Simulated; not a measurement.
SiO2:
```yaml
crystal:
  lattice:
    - [4.07117, 0.00000, 0.00000]
    - [0.00000, 5.02952, 0.00000]
    - [0.00000, 0.00000, 4.48259]
  atoms:
    - { symbol: Si, position: [0.50000, 0.34815, 0.75000] }
    - { symbol: Si, position: [0.50000, 0.65185, 0.25000] }
    - { symbol: Si, position: [0.00000, 0.15185, 0.25000] }
    - { symbol: Si, position: [0.00000, 0.84815, 0.75000] }
    - { symbol: O, position: [0.26884, 0.61795, 0.58039] }
    - { symbol: O, position: [0.73116, 0.38205, 0.41961] }
    - { symbol: O, position: [0.23116, 0.88205, 0.08039] }
    - { symbol: O, position: [0.76884, 0.11795, 0.91961] }
    - { symbol: O, position: [0.76884, 0.88205, 0.41961] }
    - { symbol: O, position: [0.23116, 0.11795, 0.58039] }
    - { symbol: O, position: [0.73116, 0.61795, 0.91961] }
    - { symbol: O, position: [0.26884, 0.38205, 0.08039] }
```

This is the r²SCAN-relaxed structure. Cartesian axes are those of the cell as given.

Question: All from DFT-r²SCAN with PAW potentials, unless another level is named. Predict the electronic dielectric constant ε∞ (DFPT).

Answer: 3.24 (xx), 3.33 (yy), 3.37 (zz).

Question: What about the Bader charges?

Answer: Si +3.35, O -1.67 e.

Space group Pbcn. The workflow started from a Materials Project entry (that database holds measured and hypothetical structures alike); the Crystallography Open Database copy checked does not list it. It is not the phase usual at ambient conditions (space group No. 92, 152, 154). The r²SCAN relaxation kept the symmetry of its start; of distortions, only those at the zone centre were tested.

Potentials: the earlier of the program's two PAW sets. The files were generated under PBE; for other functionals the program regenerates the frozen cores, and for LDA and PBEsol the local potential too.
